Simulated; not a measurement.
The calculation used an electronic-structure code, DFT PBE, scalar-relativistic, plane waves, PAW. Settings: cutoff 420 eV, Γ-centred meshes no coarser than 0.19 Å⁻¹ for metals and 0.3 Å⁻¹ for insulators (2π included), Gaussian smearing.

Temperature and zero-point effects are left out. Only the structures computed here compete, so a lower one can exist. For metals, differences of a few meV/atom aren't resolved. Spin–orbit coupling is left out. No run is spin-polarised.

(1) Order these relaxed structures of ZrHg3 by energy, lowest first, with the energy over the lowest of them.
A.

```xyz
8
Lattice="6.4294 0.0000 0.0000 -3.2147 5.5680 0.0000 0.0000 0.0000 4.8748" Properties=species:S:1:pos:R:3 pbc="T T T"
Zr    3.2147    1.8560    1.2187
Zr    0.0000    3.7120    3.6561
Hg    1.6319    0.9422    3.6561
Hg    4.7975    0.9422    3.6561
Hg    3.2147    3.6837    3.6561
Hg    1.5828    4.6258    1.2187
Hg   -1.5828    4.6258    1.2187
Hg    0.0000    1.8844    1.2187
```

B.

```xyz
8
Lattice="5.7008 0.0000 0.0000 0.0000 5.7008 0.0000 0.0000 0.0000 5.7008" Properties=species:S:1:pos:R:3 pbc="T T T"
Zr    0.0000    0.0000    0.0000
Zr    2.8504    2.8504    2.8504
Hg    0.0000    2.8504    1.4252
Hg    0.0000    2.8504    4.2756
Hg    1.4252    0.0000    2.8504
Hg    4.2756    0.0000    2.8504
Hg    2.8504    4.2756    0.0000
Hg    2.8504    1.4252    0.0000
```

C.

```xyz
4
Lattice="4.4472 0.0000 0.0000 0.0000 4.4472 0.0000 0.0000 0.0000 4.4472" Properties=species:S:1:pos:R:3 pbc="T T T"
Zr    0.0000    0.0000    0.0000
Hg    0.0000    2.2236    2.2236
Hg    2.2236    0.0000    2.2236
Hg    2.2236    2.2236    0.0000
```

Answers

(1) C (0 meV/atom), A (12 meV/atom), B (229 meV/atom).

Cost: 5 of the runs behind this (PBE cell relaxation; inputs of 2 to 8 atoms) needed 40 s to 7.9 min of wall time each (median 1.9 min), on one thread of Arm Neoverse V1 or Intel Xeon Platinum 8375C (Ice Lake), where recorded. Some hosts were shared with other jobs. The program was a development build.
